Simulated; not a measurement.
# What strain does to RbLuSe2 (R-3m)

A 4-atom cell of RbLuSe2 from a published structure, relaxed with r2SCAN. The symmetry is R-3m (No. 166, trigonal); a = 4.141 Å, c = 23.792 Å in the conventional setting, 29.45 Å³ an atom. Around Rb lie 6 Se at 3.41 Å; around Lu lie 6 Se at 2.84 Å; around Se lie 3 Lu at 2.84 Å and 3 Rb at 3.41 Å.

The axes x, y and z are those of this cell:
```yaml
crystal:
  lattice:
    - [2.07075, 1.19555, 7.93054]
    - [-2.07075, 1.19555, 7.93054]
    - [0.00000, -2.39109, 7.93054]
  atoms:
    - { symbol: Rb, position: [0.00000, 0.00000, 0.00000] }
    - { symbol: Lu, position: [0.50000, 0.50000, 0.50000] }
    - { symbol: Se, position: [0.23089, 0.23089, 0.23089] }
    - { symbol: Se, position: [0.76911, 0.76911, 0.76911] }
```

Unstrained: With PBE the valence top lies at Γ and the conduction bottom at F, 1.949 eV higher; the smallest vertical gap, at Γ, is 2.597 eV. With r2SCAN the valence top lies at Γ and the conduction bottom at F, 2.356 eV higher; the smallest vertical gap, at Γ, is 3.171 eV. The HSE06 gap is indirect, 2.826 eV (Γ to F), below the direct gap of 3.544 eV at Γ. Meshes: PBE 8×8×8, r2SCAN 8×8×8, HSE06 6×6×6. Strains are changes of length per length. After each strain the atoms were relaxed again with r2SCAN within the symmetry that the strain leaves, so tilts or polar shifts that break it weren't tested; points keep the names that they have in the unstrained zone. Computed at 0 K without zero-point motion; spin polarisation is off.

Changes of the least gap in eV (an overlap counts as a negative gap):

| strain | volume change (%) | space group | PBE | r2SCAN | HSE06 | energy rise, r2SCAN (meV/atom) |
| --- | --- | --- | --- | --- | --- | --- |
| isotropic +1.17 % on every length | +3.6 | R-3m | +0.086 | +0.088 | +0.091 | 4.6 |
| biaxial +3.79 % in x and y, z held | +7.7 | R-3m | +0.248 | +0.251 | +0.263 | 25.5 |
| uniaxial -0.38 % along z | -0.4 | R-3m | 0.000 | -0.001 | 0.000 | 0.1 |
| epitaxial +2.91 % in the xy plane, free normal strain -1.78 % | +4.0 | R-3m | +0.193 | +0.196 | +0.206 | 13.4 |

Isotropic +1.17 % on every length. HSE06: the gap goes from 2.826 to 2.917 eV (+0.091 eV); with r2SCAN the top three valence levels at Γ, grouped 2+1 from the top over 346 meV, become 2+1 over 323 meV. Stress change with r2SCAN, compression positive: xx -1.35, yy -1.35, zz -1.29 GPa. For HSE06, dE_g/d ln V = 2.6 eV over this step.

Biaxial +3.79 % in x and y, z held. HSE06: the gap goes from 2.826 to 3.089 eV (+0.263 eV); with r2SCAN the top three valence levels at Γ, grouped 2+1 from the top over 346 meV, become 2+1 over 138 meV. Stress change with r2SCAN, compression positive: xx -3.33, yy -3.33, zz -1.40 GPa.

Uniaxial -0.38 % along z, other directions held. HSE06: the gap goes from 2.826 to 2.826 eV (0.000 eV); with r2SCAN the top three valence levels at Γ, grouped 2+1 from the top over 346 meV, become 2+1 over 329 meV. Stress change with r2SCAN, compression positive: xx +0.09, yy +0.09, zz +0.29 GPa.

Epitaxial +2.91 % in the xy plane, free normal strain -1.78 %. HSE06: the gap goes from 2.826 to 3.032 eV (+0.206 eV); with r2SCAN the top three valence levels at Γ, grouped 2+1 from the top over 346 meV, become 2+1 over 114 meV. Stress change with r2SCAN, compression positive: xx -2.34, yy -2.34, zz -0.01 GPa.

The runs are scalar-relativistic, without spin-orbit coupling.

Wall times with 4 atoms in the input: PBE single point (5 runs), 6.8 to 13 s each; r2SCAN single point (5 runs), 16 to 18 s each; HSE06 single point (5 runs), 5.7 to 6.7 min each. They ran on 4 threads of Arm Neoverse V1. Launch command: `dft run input.yaml --threads 4 --pin off --max-ram 4608MiB --backend cpu --events-out ev --progress --plain --runs-dir out`. Each time covers all that its run computed. The hosts were shared, and the program was a development build.
